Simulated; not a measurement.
This cell of PbS (rock salt) is off equilibrium:

```xyz
2
Lattice="0.0000 2.9757 2.9757 2.9757 0.0000 2.9757 2.9757 2.9757 0.0000" Properties=species:S:1:pos:R:3 pbc="T T T"
Pb     2.9757     2.9757     2.9757
S      0.0000     0.0000     0.0000
```

Method: PBEsol (plane waves to 420 eV, PAW, scalar-relativistic). k mesh 10×10×10 (Γ-centred), Fermi-Dirac smearing 0.05 eV. Energies are smeared free energies. Stress and pressure are positive under compression. PbS was relaxed with its symmetry unable to fall. Spin-orbit coupling is left out, though Pb is heavy. The relaxation of PbS began in P3_121 and ended in this group.

**Question.** What is the stress tensor (GPa)?

**Answer.** 
```
  -1.40     0.00     0.00
   0.00    -1.40     0.00
   0.00     0.00    -1.40
```
The pressure, a third of the trace, is -1.40 GPa.

**Question.** It is the relaxed cell scaled evenly to V/V₀ = 1.025, atoms relaxed where free. What is its energy relative to the relaxed cell?

**Answer.** 2.9 meV/atom.

(Under strain, the slope of the energy per volume gives the stress and its curvature an elastic modulus.)
